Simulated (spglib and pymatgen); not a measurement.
# MoSe₂ in P-3m1

```cif
data_Mo4Se8
_chemical_formula_sum 'Mo4 Se8'
_space_group_name_H-M_alt 'P-3m1'
_space_group_IT_number 164
_space_group_name_Hall '-P 3 2"'
_cell_length_a 3.32115
_cell_length_b 3.32115
_cell_length_c 36.04450
_cell_angle_alpha 90.000
_cell_angle_beta 90.000
_cell_angle_gamma 120.000
loop_
_atom_site_label
_atom_site_type_symbol
_atom_site_symmetry_multiplicity
_atom_site_Wyckoff_symbol
_atom_site_fract_x
_atom_site_fract_y
_atom_site_fract_z
_atom_site_occupancy
Mo1 Mo 2 d 0.33333 0.66667 0.09444 1
Mo2 Mo 2 d 0.66667 0.33333 0.28254 1
Se1 Se 2 d 0.66667 0.33333 0.04854 1
Se2 Se 2 d 0.33333 0.66667 0.32838 1
Se3 Se 2 d 0.33333 0.66667 0.23664 1
Se4 Se 2 d 0.66667 0.33333 0.14033 1
```

Question: Do the factor-group analysis of the Γ-point phonons.

Answer: Point group -3m, 12 atoms in the primitive cell, 36 modes. Γ = 6A1g + 6Eg + 6A2u + 6Eu. Acoustic: A2u + Eu. IR active: 5A2u + 5Eu. Raman active: 6A1g + 6Eg. Silent: none. (Labels as in phonopy's character tables, standard setting.)

The structure is the DFT-relaxed one (GGA, GGA+U or r2SCAN) of Materials Project entry mp-1027692. (spglib and pymatgen; tolerance 0.01 Å.)
